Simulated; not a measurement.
Be₂BH: start and end of a relaxation

The guess for Be₂BH was made by a generator: MgCdAu2 type (P4/mmm) distorted into a subgroup (C2/c, No. 15) (largest shift (Å) 0.23). Lengths were set from tabulated atomic sizes, so they are only a guess.

POSCAR.start

```
Be B H
1.0
     1.65936   -1.61167    0.00000
     1.65936    1.61167    0.00000
    -0.10374    0.00000   10.01893
Be B H
4 2 2
Cartesian
  3.0926 0.1128 8.5260
  3.1445 -0.1128 3.5166
  0.0705 0.1128 6.5024
  0.1223 -0.1128 1.4929
  1.5816 0.1918 7.5142
  1.6334 -0.1918 2.5047
  1.6075 0.0000 5.0095
  1.6594 0.0000 0.0000
```

Level of theory: DFT PBE, scalar-relativistic, plane waves, PAW. Cutoff 420 eV, Gaussian smearing, Γ-centred meshes. Cell and atoms relax first on a coarse mesh and then on a finer one. In between, the cell is made exact in the group found at 0.06 Å. In metals the finer mesh still leaves noise of several meV/atom or more. The steps can't lower the symmetry of their start. No spin polarisation.

POSCAR.end

```
Be B H
1.0
     2.26488    0.00000    0.00000
     0.00000    2.26488    0.00000
     0.00000    0.00000    9.94918
Be B H
4 2 2
Cartesian
  1.1324 1.1324 8.7438
  1.1324 1.1324 3.7692
  1.1324 1.1324 6.1800
  1.1324 1.1324 1.2054
  0.0000 0.0000 7.4619
  0.0000 0.0000 2.4873
  0.0000 1.1324 4.9746
  1.1324 0.0000 0.0000
```

The symmetry goes from C2/c (No. 15) to P4_2/mmc (No. 131). The volume per atom shrinks by 4.8 %, from 6.7 to 6.4 Å³. The shortest distance goes from 1.82 Å (Be–B) to 1.65 Å (Be–H). The energy falls by about 0.41 eV/atom (the start's value is from the coarse mesh). The end is written in a standard setting, so origin, axes and order of atoms can differ from the start's.

```yaml
Volume_per_atom: 6.38 Å³
Density: 1.94 g/cm³
Energy_over_the_elements: +0.37 eV/atom
Gap_on_the_16×16×4_mesh_of_the_8-atom_cell: 0 eV (a metal)
```

The zero of energy is the elements' standard structures at the same level (H₂ as a molecule); no fitted shifts are applied. A positive value: parting into the elements would lower its energy.

The last run used Gaussian smearing of 0.10 eV. With hydrogen, zero-point motion can shift formation energies by some tens of meV/atom. Symmetry constrained the relaxation, so the result can be a saddle point. In all, the 3 runs took 100 s on 1 thread of Arm Neoverse V1 (shared host).
